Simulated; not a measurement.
SrCu2As2:
Space group I4/mmm (No. 139); a = b = 4.2013 Å, c = 11.0122 Å, α = β = γ = 90.00°

| atom | site | symmetry | x | y | z |
|---|---|---|---|---|---|
| Sr | 2a | 4/mmm | 0.0000 | 0.0000 | 0.0000 |
| Cu | 4d | -4m2 | 0.0000 | 0.5000 | 0.2500 |
| As | 4e | 4mm | 0.0000 | 0.0000 | 0.3708 |
(The calculation used a cell of 5 atoms; values per cell refer to that cell.)

Relaxed at zero pressure with PBE in a plane-wave PAW code.

**Question.** The volume is lowered by 3 % and shape and atoms relax at that volume. What pressure results, and how do the axes share the change?

**Answer.** 2.2 GPa; a -0.8 %, b -0.8 %, c -1.4 %; the energy rises by 4 meV/atom.

**Question.** Give the new structure.

**Answer.** 
Space group I4/mmm (No. 139); a = b = 4.166 Å, c = 10.861 Å, α = β = γ = 90.00°

| atom | site | symmetry | x | y | z |
|---|---|---|---|---|---|
| Sr | 2a | 4/mmm | 0.0000 | 0.0000 | 0.0000 |
| Cu | 4d | -4m2 | 0.0000 | 0.5000 | 0.2500 |
| As | 4e | 4mm | 0.0000 | 0.0000 | 0.3721 |

The phase is kept; no other phase was compared at this pressure.

The first step of the workflow began from a Materials Project structure, measured or hypothetical; the Crystallography Open Database copy checked does not list it. Its standing as an ambient phase is unchecked. Symmetry was held in the PBE relaxation; of distortions, only those at the zone centre were tested, and some modes there are weakly imaginary. The run is not spin-polarised.

Potentials: the later of the program's two PAW sets.
